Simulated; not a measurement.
Task: ZnGeN2 in space group Pna2_1 (No. 33; N on 4a, Zn on 4a, Ge on 4a, N on 4a) is relaxed with PBEsol in a plane-wave PAW code. What lattice parameters of the conventional cell result?

Result: a = 5.446 Å, b = 6.409 Å, c = 5.187 Å.

Task: Give the free coordinates with the occupied sites.

Result: In one choice of origin and axes:

| atom | site | symmetry | x | y | z |
|---|---|---|---|---|---|
| N | 4a | 1 | 0.0673 | 0.1114 | 0.3599 |
| Zn | 4a | 1 | 0.4160 | 0.1247 | 0.4996 |
| Ge | 4a | 1 | 0.0772 | 0.1255 | 0.9999 |
| N | 4a | 1 | 0.0967 | 0.6389 | 0.3906 |

Task: Is it a metal or does it have a gap at this level?

Result: A gap of 1.81 eV, direct.

Symmetry was held in the PBEsol relaxation. Spin–orbit coupling is left out wherever it is not named.

Potentials: the later of the program's two PAW sets.
